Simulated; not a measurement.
# Sb2Se and its competing phases

Theory: DFT PBE, scalar-relativistic, plane waves, PAW. All cells share a 420 eV cutoff and Γ-centred k meshes spaced at most about 0.3 Å⁻¹ (about 0.25 or finer for metals, 2π included). No spin polarisation.

The zero of energy is the elements' standard structures at the same level; no fitted shifts are applied.

All energies are static (0 K, no zero-point motion). No dispersion correction is applied, so the spacing and binding between layers, chains or molecules are poorly described (Sb2Se3 Pnma). These runs have no spin–orbit coupling, which can matter for Sb. The reference form of Se is held partly by dispersion forces, which this level lacks.

The competitors are the elements and 2 reference phases of this chemical system (from databases or known types: Sb2Se3, SbSe), relaxed at the same level; other known phases may be missing.

The candidate was reached from: WSe2 type (P6_3/mmc).

```cif
data_structure
_symmetry_space_group_name_H-M 'P 1'
_symmetry_Int_Tables_number 1
_cell_length_a 4.0452
_cell_length_b 4.0452
_cell_length_c 11.8853
_cell_angle_alpha 90.000
_cell_angle_beta 90.000
_cell_angle_gamma 120.000
_cell_volume 168.43
loop_
_atom_site_label
_atom_site_type_symbol
_atom_site_fract_x
_atom_site_fract_y
_atom_site_fract_z
_atom_site_occupancy
Sb1 Sb 0.33333 0.66667 0.92050 1
Sb2 Sb 0.66667 0.33333 0.42050 1
Sb3 Sb 0.33333 0.66667 0.57950 1
Sb4 Sb 0.66667 0.33333 0.07950 1
Se1 Se 0.66667 0.33333 0.75000 1
Se2 Se 0.33333 0.66667 0.25000 1
```

Question: Where does it stand against these competitors?

Answer: Not stable. Its formation energy is 0.112 eV/atom. The lowest competing mixture at this composition is this:

```
 phase    space group             source  share of atoms  ΔE_f (eV/atom)
    Sb              -            element          0.4444         -0.0015
Sb2Se3  Pnma (No. 62)  Materials Project          0.5556          -0.263
```

The lowest database cell of Sb (-0.0015) lies slightly below the reference, hence the non-zero entry.

The mixture lies at -0.147 eV/atom, and the candidate lies 0.26 eV/atom above it. The candidate matches no cell in the subsets of the Crystallography Open Database and the Materials Project at hand. The margin is far too high for a likely synthesis. It holds Sb–Sb nets (shortest 3.00 Å).
